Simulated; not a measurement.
ZrH₂:
```
CELL_PARAMETERS angstrom
     -1.76742     1.76742     2.20842
      1.76742    -1.76742     2.20842
      1.76742     1.76742    -2.20842
ATOMIC_POSITIONS crystal
  Zr 0.00000 0.00000 0.00000
  H  0.75000 0.25000 0.50000
  H  0.25000 0.75000 0.50000
```

Relaxed with PBE. Special points in fractions of this cell's reciprocal vectors: Γ (0.000, 0.000, 0.000); X (0.000, 0.000, 0.500); P (0.250, 0.250, 0.250); N (0.000, 0.500, 0.000); M (0.500, 0.500, -0.500); S (0.410, 0.590, -0.410); S0 (-0.410, 0.410, 0.410); R (-0.320, 0.320, 0.500); G (0.500, 0.500, -0.320).

List the band energies nearest the Fermi level at these points for PBE (plane waves, PAW).

In eV from the Fermi level; about four levels below and three above (degenerate sets whole), none deeper than 8.9 eV; points with the same levels are listed once.

| k | below | above |
|---|---|---|
| Γ | -1.28 -0.50 -0.50 | 0.28 1.49 2.67 |
| X | -6.19 -5.08 -3.43 | 3.25 3.54 4.33 |
| P | -5.69 -5.69 -2.06 | 1.70 3.27 5.40 |
| N | -7.48 -4.54 -0.79 | 0.49 3.18 3.98 |
| M | -7.21 -3.76 -3.31 | 3.76 3.86 3.86 |
| S | -6.97 -4.15 -2.90 | 2.48 3.41 4.52 |
| R | -6.68 -4.55 -2.60 | 1.36 3.99 4.66 |

Space group I4/mmm. The workflow started from a Materials Project entry (that database holds measured and hypothetical structures alike); the Crystallography Open Database files this formula in space group No. 139, but the cells were not matched. Whether it is the stable phase at ambient conditions was not checked. The PBE relaxation kept the symmetry of its start; whether a distortion lowers the energy is not shown. No spin polarisation was allowed. Scalar-relativistic: spin–orbit coupling is off unless named, which matters more the heavier the elements.

Potentials: the later of the program's two PAW sets.
